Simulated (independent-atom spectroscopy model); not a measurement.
# Ba₄CeMn₃O₁₂: photoelectron survey

Material: Ba₄CeMn₃O₁₂, density 5.934 g/cm³ (from a DFT-relaxed cell). Peak areas are calculated for a homogeneous solid (computed cross sections, dipole angular factors, TPP-2M paths, tabulated binding energies of the elements, no chemical shifts). The TPP-2M gap parameter is set to 0, which shortens the paths if the solid is an insulator. Listed are full shells bound by more than 14 eV, with kinetic energy above 150 eV and area above 1 % of the strongest (a doublet is listed only if both partners pass the cuts on binding and kinetic energy, and then whole if its stronger partner passes 1 %); Auger lines and the 2s levels of N, O and F are left out, and shallow levels are bands in real solids.

Conditions: photon energy 1486.7 eV, 45° between source and analyser.

```
binding energy (eV)  assignment  relative intensity
               14.8    Ba 5p3/2                 2.5
               17.0    Ba 5p1/2                 1.3
               30.3       Ba 5s                 1.3
               47.2       Mn 3p                 6.8
               82.3       Mn 3s                 2.9
               89.9    Ba 4d5/2                22.0
               92.6    Ba 4d3/2                15.2
              109.0       Ce 4d                11.0
              178.6    Ba 4p3/2                15.6
              192.0    Ba 4p1/2                 7.6
              206.5    Ce 4p3/2                 4.3
              223.2    Ce 4p1/2                 2.0
              253.5       Ba 4s                 5.9
              291.0       Ce 4s                 1.6
              532.0        O 1s                37.6
              638.7    Mn 2p3/2                28.6
              649.9    Mn 2p1/2                14.7
              769.1       Mn 2s                11.2
              780.5    Ba 3d5/2               100.0
              795.7    Ba 3d3/2                68.3
              883.8    Ce 3d5/2                26.4
              902.4    Ce 3d3/2                17.9
             1063.0    Ba 3p3/2                31.9
             1137.0    Ba 3p1/2                13.1
             1187.0    Ce 3p3/2                 7.0
             1274.0    Ce 3p1/2                 2.6
             1293.0       Ba 3s                 6.0
```
